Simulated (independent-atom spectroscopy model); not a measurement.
## Neutron scattering length density of Ba₂LaTaO₆

Material: Ba₂LaTaO₆, density 7.078 g/cm³ (from a DFT-relaxed cell). Calculated from tabulated bound coherent scattering lengths (real part) and cross sections, with absorption scaled as 1/v; nuclear scattering only.

Input settings:

```yaml
task: "neutron"
elements: ["Ba", "La", "Ta", "O"]
counts: [2, 1, 1, 6]
density: 7.078   # g/cm^3
wavelength: 1.798   # A
hydrogen: "none present"
```

Wavelength 1.798 Å.

- Scattering length density: 3.71 × 10⁻⁶ Å⁻²
- Critical q: 0.0137 Å⁻¹
- Absorption coefficient: 0.196 cm⁻¹
- Incoherent coefficient: 0.00889 cm⁻¹
- N × coherent cross section (no crystal structure): 0.286 cm⁻¹
- 1/e length, absorption and incoherent: 48.8 mm
- X-ray scattering length density at Cu Kα (rₑNΣf₁, Henke): 49.0 × 10⁻⁶ Å⁻²
